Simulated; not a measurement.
Consider the following.

SiGe:
```yaml
crystal:
  lattice:
    - [3.91972, 0.00000, 0.00000]
    - [0.00000, 3.92555, 0.00000]
    - [0.00000, 0.00000, 5.53403]
  atoms:
    - { symbol: Si, position: [0.75000, 0.00000, 0.88024] }
    - { symbol: Si, position: [0.25000, 0.00000, 0.11976] }
    - { symbol: Ge, position: [0.25000, 0.50000, 0.36916] }
    - { symbol: Ge, position: [0.75000, 0.50000, 0.63084] }
```

This is the PBEsol-relaxed structure. Tensor components refer to the Cartesian frame of this cell.

Problem. All from PBEsol (plane waves, PAW), unless another level is named. Estimate the Debye temperature from the elastic constants.

Solution. 449 K.

Problem. And the elastic constants (relaxed ions, GPa)?

Solution. C11 = 165, C22 = 165, C33 = 136, C12 = 26.8, C13 = 52.5, C23 = 53.9, C44 = 67.8, C55 = 67.9, C66 = 42.2.

Problem. Give the highest zone-centre frequency (without LO–TO term).

Solution. 480 cm⁻¹.

Space group Pmma. The start of the workflow was typed in or built on a structure type; neither database checked (COD, Materials Project) lists it. Its standing as an ambient phase is unchecked. Symmetry was held in the PBEsol relaxation; of distortions, only those at the zone centre were tested.

Potentials: the earlier of the program's two PAW sets. The files were generated under PBE; for other functionals the program regenerates the frozen cores, and for LDA and PBEsol the local potential too.
